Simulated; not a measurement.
Cr$_{3}$BPd in space group Pm-3m (No. 221; Cr on 3c, Pd on 1a, B on 1b), a = b = c = 3.9029 Å, α = β = γ = 90.00°.

Relaxed with PBE.

Problem. Which orbitals make up the states near the Fermi level in PBE (plane waves, PAW)?

Solution. Within 0.5 eV of the Fermi level: Cr 3d 87 %, Pd 4d 8 %. Projections are on Löwdin-orthogonalised atomic valence shells; empty p or d shells of many metals are not among them.

Problem. Tabulate the density of states.

Solution. States/eV per cell of 5 atoms, in 0.25 eV bins, energy from the Fermi level.

| E (eV) | total | Cr 3d | Pd 4d | B 2p |
|---|---|---|---|---|
| -7.85 | 0.94 | 0.22 | 0.03 | 0.04 |
| -7.60 | 0.86 | 0.19 | 0.04 | 0.04 |
| -7.35 | 0.72 | 0.16 | 0.04 | 0.03 |
| -7.10 | 0.40 | 0.09 | 0.03 | 0.03 |
| -6.85 | 0.23 | 0.05 | 0.02 | 0.02 |
| -6.60 | 0.13 | 0.03 | 0.01 | 0.01 |
| -6.35 | 0.07 | 0.02 | 0.01 | 0.01 |
| -6.10 | 0.02 | 0.01 | 0.00 | 0.00 |
| -5.85 | 0.06 | 0.03 | 0.01 | 0.02 |
| -5.60 | 0.78 | 0.28 | 0.15 | 0.24 |
| -5.35 | 2.45 | 0.67 | 0.35 | 0.82 |
| -5.10 | 3.75 | 1.19 | 0.47 | 1.08 |
| -4.85 | 3.05 | 0.98 | 0.50 | 0.78 |
| -4.60 | 1.92 | 0.63 | 0.58 | 0.42 |
| -4.35 | 3.34 | 1.02 | 1.62 | 0.43 |
| -4.10 | 4.60 | 1.52 | 2.23 | 0.40 |
| -3.85 | 9.73 | 2.88 | 5.81 | 0.54 |
| -3.60 | 9.88 | 2.70 | 6.05 | 0.62 |
| -3.35 | 8.02 | 2.72 | 4.34 | 0.54 |
| -3.10 | 7.19 | 2.74 | 3.37 | 0.68 |
| -2.85 | 5.24 | 1.82 | 2.75 | 0.42 |
| -2.60 | 4.20 | 1.82 | 1.76 | 0.40 |
| -2.35 | 2.83 | 1.54 | 0.77 | 0.38 |
| -2.10 | 2.51 | 1.45 | 0.57 | 0.34 |
| -1.85 | 4.04 | 2.64 | 0.59 | 0.38 |
| -1.60 | 4.72 | 3.41 | 0.40 | 0.37 |
| -1.35 | 7.39 | 5.80 | 0.67 | 0.35 |
| -1.10 | 8.35 | 6.16 | 0.99 | 0.45 |
| -0.85 | 5.88 | 4.70 | 0.54 | 0.24 |
| -0.60 | 6.27 | 5.48 | 0.46 | 0.04 |
| -0.35 | 4.33 | 3.58 | 0.48 | 0.04 |
| -0.10 | 6.09 | 5.14 | 0.60 | 0.06 |
| 0.15 | 4.73 | 4.19 | 0.30 | 0.04 |
| 0.40 | 8.26 | 7.49 | 0.43 | 0.10 |
| 0.65 | 6.57 | 5.68 | 0.51 | 0.13 |
| 0.90 | 9.33 | 8.13 | 0.68 | 0.18 |
| 1.15 | 9.50 | 8.13 | 0.93 | 0.13 |
| 1.40 | 6.30 | 5.38 | 0.31 | 0.17 |
| 1.65 | 5.46 | 4.78 | 0.16 | 0.11 |
| 1.90 | 1.30 | 0.94 | 0.05 | 0.04 |
| 2.15 | 0.80 | 0.51 | 0.01 | 0.05 |
| 2.40 | 1.53 | 0.91 | 0.01 | 0.19 |
| 2.65 | 3.85 | 2.11 | 0.02 | 0.65 |
| 2.90 | 2.42 | 1.16 | 0.02 | 0.58 |
| 3.15 | 1.64 | 0.68 | 0.01 | 0.48 |
| 3.40 | 1.46 | 0.54 | 0.01 | 0.43 |
| 3.65 | 1.41 | 0.48 | 0.01 | 0.42 |
| 3.90 | 1.42 | 0.45 | 0.01 | 0.45 |
| 4.15 | 1.12 | 0.35 | 0.01 | 0.40 |
| 4.40 | 0.32 | 0.10 | 0.00 | 0.13 |
| 4.65 | 0.72 | 0.19 | 0.00 | 0.29 |

The start of the workflow was typed in or built on a structure type; neither database checked (COD, Materials Project) lists it. Whether it is the stable phase at ambient conditions was not checked. The cell was relaxed with PBE under the symmetry of its start; its stability against distortions is not shown here. The workflow began spin-polarised and lost its moments. The volume moved by -19 % from the start of the relaxation. Its formation energy is positive at this level, so the cell may be metastable or incomplete. Scalar-relativistic: spin–orbit coupling is off unless named, which matters more the heavier the elements.

Potentials: the earlier of the program's two PAW sets.
